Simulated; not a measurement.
## Is this TaCo stable against decomposition?

All numbers below come from an electronic-structure code, DFT PBE, scalar-relativistic, plane waves, PAW. All cells share a 420 eV cutoff and Γ-centred k meshes spaced at most about 0.3 Å⁻¹ (about 0.25 or finer for metals, 2π included). No spin polarisation.

Energies over the elements count from the elements' standard structures at the same level, with no fitted energy shifts.

All energies are static (0 K, no zero-point motion). Spin–orbit coupling, which can matter for Ta, is left out. A magnetic state wasn't ruled out in cells without spin, among them TaCo I4_1/amd.

The competitors are the elements and 5 reference phases of this chemical system (from databases or known types: Ta2Co, Ta7Co6, TaCo, TaCo2, TaCo3), relaxed at the same level; other known phases may be missing.

The candidate was reached from: a relaxed cell, shaken at random and relaxed again.

```
Ta Co
1.0
    -1.84427    1.84427    4.19611
     1.84427   -1.84427    4.19611
     1.84427    1.84427   -4.19611
Ta Co
2 2
Direct
  0.50000 0.50000 0.00000
  0.25000 0.75000 0.50000
  0.00000 0.00000 0.00000
  0.75000 0.25000 0.50000
```

The lowest competing mixture at this composition:

```json
{"phase": "Ta7Co6", "space group": "R-3m (No. 166)", "source": "Materials Project", "share of atoms": "0.8667", "ΔE_f (eV/atom)": "-0.265"}
{"phase": "TaCo3", "space group": "R-3m (No. 166)", "source": "Materials Project", "share of atoms": "0.1333", "ΔE_f (eV/atom)": "-0.241"}
```

Task: What are the hull's energy here, the candidate's formation energy and its margin?

Result: The hull lies at -0.262 eV/atom, the weighted sum of the last column. The candidate has -0.056 eV/atom, which is 0.21 eV/atom above it. The candidate matches no cell in the subsets of the Crystallography Open Database and the Materials Project at hand. The margin is far too high for a likely synthesis.
